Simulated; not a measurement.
## ZnS: computed property card

ZnS:
```cif
data_S4Zn4
_chemical_formula_sum 'Zn4 S4'
_space_group_name_H-M_alt 'Fm-3m'
_space_group_IT_number 225
_space_group_name_Hall '-F 4 2 3'
_cell_length_a 4.96615
_cell_length_b 4.96615
_cell_length_c 4.96615
_cell_angle_alpha 90.000
_cell_angle_beta 90.000
_cell_angle_gamma 90.000
loop_
_atom_site_label
_atom_site_type_symbol
_atom_site_symmetry_multiplicity
_atom_site_Wyckoff_symbol
_atom_site_fract_x
_atom_site_fract_y
_atom_site_fract_z
_atom_site_occupancy
Zn1 Zn 4 a 0.00000 0.00000 0.00000 1
S1 S 4 b 0.50000 0.50000 0.50000 1
```
(The calculation used a cell of 2 atoms; values per cell refer to that cell.)

Space group Fm-3m (No. 225), rock salt; conventional cell a = b = c = 4.9661 Å, α = β = γ = 90.00°.

Method: LDA (plane waves, PAW). The cell and atoms are relaxed at this level. Other levels are named where they apply.

### Cell and energy

| Item | Value |
|---|---|
| Volume per atom | 15.31 Å³ |
| Density | 5.28 g/cm³ |
| Formation energy from the elements (no fitted shifts) | -0.57 eV/atom |

### Electronic structure

| Item | Result |
|---|---|
| Electronic character | metallic (no gap) |
| Density of states at the Fermi level | 0.17 states/eV per atom (mean over ±0.08 eV) |

### Mechanics

| Item | Value |
|---|---|
| Bulk modulus (Birch–Murnaghan fit) | 108 GPa |
| Pressure derivative B′ | 4.5 |
| Elastic constants (relaxed ions, GPa) | C11 = 175, C12 = 74.3, C44 = 58.1 |
| Mechanical stability | stable (all eigenvalues of C positive) |
| Hill bulk and shear moduli | 108 and 54.8 GPa |
| Young's modulus | 141 GPa |
| Poisson's ratio | 0.28 |
| Debye temperature from the elastic constants | 430 K |

### Phonons

| Item | Result |
|---|---|
| Highest zone-centre frequency | 122 cm⁻¹ |
| Zone-centre stability | no imaginary mode at Γ |

This is a known high-pressure phase of the composition, computed here at zero pressure and temperature. The LDA relaxation kept the symmetry of its start. As this level gives no gap, shear constants depend on the k-mesh and smearing (Fermi–Dirac, 0.1 eV here). As this level gives no gap, phonon frequencies hold no LO–TO term and depend on the k-mesh and smearing (Fermi–Dirac, 0.1 eV here). The references are the lowest solids computed at this level, not always the standard phases.

Potentials: the earlier of the program's two PAW sets. The files were generated under PBE; for other functionals the program regenerates the frozen cores, and for LDA and PBEsol the local potential too.
